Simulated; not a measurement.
Relaxation: HfTeS

The input file (plane waves):

```yaml
crystal:
  lattice:
    - [3.90149, 0.0, 0.0]
    - [0.0, 3.90149, 0.0]
    - [0.0, 0.0, 8.581116]
  atoms:
    - { symbol: Te, position: [0.0, 0.0, 0.0] }
    - { symbol: Te, position: [0.5, 0.5, 0.0] }
    - { symbol: Hf, position: [0.0, 0.5, 0.275] }
    - { symbol: Hf, position: [0.5, 0.0, 0.725] }
    - { symbol: S, position: [0.0, 0.5, 0.617] }
    - { symbol: S, position: [0.5, 0.0, 0.383] }
  symmetry: { tolerance: 0.0003 }
kpoints:
  mp_grid: { grid: [5, 5, 3], shift: [0, 0, 0] }
magnetization:
  noncollinear: true
  spin_orbit: true
scf:
  occupations: { method: fermi_dirac }
  lower_state_search: "off"
hamiltonian:
  pseudopotentials: { kind: paw_fr }
  xc: pbe
basis:
  ecutwfc: 420
  fft_grid_basis: typed
relax:
  max_steps: 80
  f_tol: 0.03
output:
  forces: true
  stress: true
  eigenvalues: true
  bader: true
  populations: true
  elf: true
  write_potential: true
  volumetric_format: npy
  dos:
    e_range: [-12, 8]
    de: 0.05
    projected: { site_lists: { Hf: [Hf], S: [S], Te: [Te] } }
    method: { smearing: { sigma: 0.1, scheme: gaussian } }
checkpoint:
  read: saved_state
```

Launch command:

```bash
dft run input.yaml --threads 2 --pin off --max-ram 2560MiB --backend cpu --events-out ev --progress --plain --runs-dir out
```

Origin of the cell: a known structure type with other elements, at an estimated volume, so it need not be a known compound.

The smearing width isn't typed, so it takes its default of 0.1 eV.

The saved state is a converged single point of the same cell.

Steps:

```tsv
step	ΔF (meV/atom)	max force component (eV/Å)	SCF iterations	step was
1	0.0	0.915	8	accepted
2	-50.2	0.777	8	accepted
3	-101.8	0.523	8	accepted
4	-123.8	0.826	8	accepted
5	-155.9	0.287	7	accepted
6	-156.9	0.108	6	accepted
7	-157.1	0.006	6	accepted
8	-157.1	0.007	4	accepted
```

Step 1, with forces in eV/Å:

```xyz
6
Lattice="3.901 0.000 0.000 0.000 3.901 0.000 0.000 0.000 8.581" Properties=species:S:1:pos:R:3:forces:R:3 pbc="T T T" step=1
Te    0.000    0.000    0.000    0.000    0.000    0.000
Te    1.951    1.951    0.000    0.000    0.000    0.000
Hf    0.000    1.951    2.360    0.000    0.000    0.915
Hf    1.951    0.000    6.221    0.000    0.000   -0.915
S     0.000    1.951    5.295    0.000    0.000    0.345
S     1.951    0.000    3.287    0.000    0.000   -0.345
```

Step 2, with forces in eV/Å:

```xyz
6
Lattice="3.901 0.000 0.000 0.000 3.901 0.000 0.000 0.000 8.581" Properties=species:S:1:pos:R:3:forces:R:3 pbc="T T T" step=2
Te    0.000    0.000    0.000    0.000    0.000    0.000
Te    1.951    1.951    0.000    0.000    0.000    0.000
Hf    0.000    1.951    2.555    0.000    0.000    0.777
Hf    1.951    0.000    6.026    0.000    0.000   -0.777
S     0.000    1.951    5.385    0.000    0.000   -0.279
S     1.951    0.000    3.196    0.000    0.000    0.279
```

Step 3, with forces in eV/Å:

```xyz
6
Lattice="3.901 0.000 0.000 0.000 3.901 0.000 0.000 0.000 8.581" Properties=species:S:1:pos:R:3:forces:R:3 pbc="T T T" step=3
Te    0.000    0.000    0.000    0.000    0.000    0.000
Te    1.951    1.951    0.000    0.000    0.000    0.000
Hf    0.000    1.951    2.753    0.000    0.000    0.523
Hf    1.951    0.000    5.828    0.000    0.000   -0.523
S     0.000    1.951    5.333    0.000    0.000    0.170
S     1.951    0.000    3.248    0.000    0.000   -0.170
```

Step 4, with forces in eV/Å:

```xyz
6
Lattice="3.901 0.000 0.000 0.000 3.901 0.000 0.000 0.000 8.581" Properties=species:S:1:pos:R:3:forces:R:3 pbc="T T T" step=4
Te    0.000    0.000    0.000    0.000    0.000    0.000
Te    1.951    1.951    0.000    0.000    0.000    0.000
Hf    0.000    1.951    2.949    0.000    0.000   -0.139
Hf    1.951    0.000    5.632    0.000    0.000    0.139
S     0.000    1.951    5.385    0.000    0.000    0.826
S     1.951    0.000    3.196    0.000    0.000   -0.826
```

Step 5, with forces in eV/Å:

```xyz
6
Lattice="3.901 0.000 0.000 0.000 3.901 0.000 0.000 0.000 8.581" Properties=species:S:1:pos:R:3:forces:R:3 pbc="T T T" step=5
Te    0.000    0.000    0.000    0.000    0.000    0.000
Te    1.951    1.951    0.000    0.000    0.000    0.000
Hf    0.000    1.951    3.143    0.000    0.000   -0.226
Hf    1.951    0.000    5.438    0.000    0.000    0.226
S     0.000    1.951    5.571    0.000    0.000    0.287
S     1.951    0.000    3.010    0.000    0.000   -0.287
```

Step 6, with forces in eV/Å:

```xyz
6
Lattice="3.901 0.000 0.000 0.000 3.901 0.000 0.000 0.000 8.581" Properties=species:S:1:pos:R:3:forces:R:3 pbc="T T T" step=6
Te    0.000    0.000    0.000    0.000    0.000    0.000
Te    1.951    1.951    0.000    0.000    0.000    0.000
Hf    0.000    1.951    3.124    0.000    0.000    0.108
Hf    1.951    0.000    5.457    0.000    0.000   -0.108
S     0.000    1.951    5.591    0.000    0.000   -0.088
S     1.951    0.000    2.990    0.000    0.000    0.088
```

Step 8, with forces in eV/Å:

```xyz
6
Lattice="3.901 0.000 0.000 0.000 3.901 0.000 0.000 0.000 8.581" Properties=species:S:1:pos:R:3:forces:R:3 pbc="T T T" step=8
Te    0.000    0.000    0.000    0.000    0.000    0.000
Te    1.951    1.951    0.000    0.000    0.000    0.000
Hf    0.000    1.951    3.136    0.000    0.000   -0.007
Hf    1.951    0.000    5.445    0.000    0.000    0.007
S     0.000    1.951    5.591    0.000    0.000   -0.002
S     1.951    0.000    2.991    0.000    0.000    0.002
```

```
Free energy lowered by  : 157.1 meV/atom
Final pressure          : 4.70 GPa
Relaxation steps listed : 8
```

Caveats: no moments, though an odd count or open d shells may carry them; the SCF threshold is looser than advised for a stress; the k mesh is coarse if the cell is a metal; the relaxation held the start's symmetry, so the end may be a saddle point.

Time: 400 s of wall time on 2 CPU thread(s) of a shared host, from a saved density.
